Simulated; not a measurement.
Relaxed-ion elastic tensor of Mg (A15 (β-W type), space group No. 223) in GPa (Voigt order), the unnamed program at the PBEsol level (PAW); density 1.75 g/cm³, 23.02 Å³ per atom.

```
77.7  14.1  14.1   0.0   0.0   0.0
14.1  77.7  14.1   0.0   0.0   0.0
14.1  14.1  77.7   0.0   0.0   0.0
 0.0   0.0   0.0   5.4   0.0   0.0
 0.0   0.0   0.0   0.0   5.4   0.0
 0.0   0.0   0.0   0.0   0.0   5.4
```

Problem. Is the crystal mechanically stable?

Solution. Yes: the smallest eigenvalue of C is 5.4 GPa.

Problem. Work out the Voigt, Reuss and Hill averages.

Solution. K_V = 35.3, K_R = 35.3, K_H = 35.3; G_V = 16.0, G_R = 8.2, G_H = 12.1 GPa.

Problem. Give Young's modulus, Poisson's ratio, Pugh's ratio and the universal anisotropy index.

Solution. E = 9KG/(3K + G) = 32.5 GPa; ν = 0.35; K/G = 2.92 (ductile by the Pugh limit of 1.75); A_U = 5G_V/G_R + K_V/K_R − 6 = 4.81.

Problem. Estimate the sound speeds and the Debye temperature.

Solution. v_l = √((K + 4G/3)/ρ) = 5410 m/s, v_t = √(G/ρ) = 2620 m/s, mean 2950 m/s; Θ = (h/k)(3n/4πV)^(1/3) v_m = 309 K.

Problem. Give the Zener ratio and Young's modulus along [100], [110] and [111].

Solution. A = 2C44/(C11 − C12) = 0.17; 1/E = S11 − 2(S11 − S12 − S44/2)Γ with Γ = 0, 1/4, 1/3 gives 73.4, 19.4, 15.5 GPa.

Space group Pm-3n (A15 (β-W type)). The start of the workflow was typed in or built on a structure type; neither database checked (COD, Materials Project) lists it. It is not the phase usual at ambient conditions (space group No. 194). Symmetry was held in the PBEsol relaxation; whether a distortion lowers the energy is not shown. As this level gives no gap, shear constants depend on the k-mesh and smearing (Fermi–Dirac, 0.1 eV here).

Potentials: the earlier of the program's two PAW sets. The files were generated under PBE; for other functionals the program regenerates the frozen cores, and for LDA and PBEsol the local potential too.
